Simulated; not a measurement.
Here is the system:

BAs:
```
BAs
1.0
    3.36554     0.00000     0.00000
   -1.68277     2.91465     0.00000
    0.00000     0.00000     5.57530
B As
2 2
Direct
  0.33333   0.66667   0.37458
  0.66667   0.33333   0.87458
  0.33333   0.66667   0.00042
  0.66667   0.33333   0.50042
```

This is the r²SCAN-relaxed structure.

Q: All from r²SCAN in a plane-wave PAW code, unless another level is named. Predict the Bader charges.

A: B +0.20, As -0.20 e.

Space group P6_3mc (wurtzite). The first step of the workflow began from a Materials Project structure, measured or hypothetical; the Crystallography Open Database copy checked does not list it. It is not the phase usual at ambient conditions (space group No. 216). The r²SCAN relaxation kept the symmetry of its start; whether a distortion lowers the energy is not shown.

Potentials: the later of the program's two PAW sets.
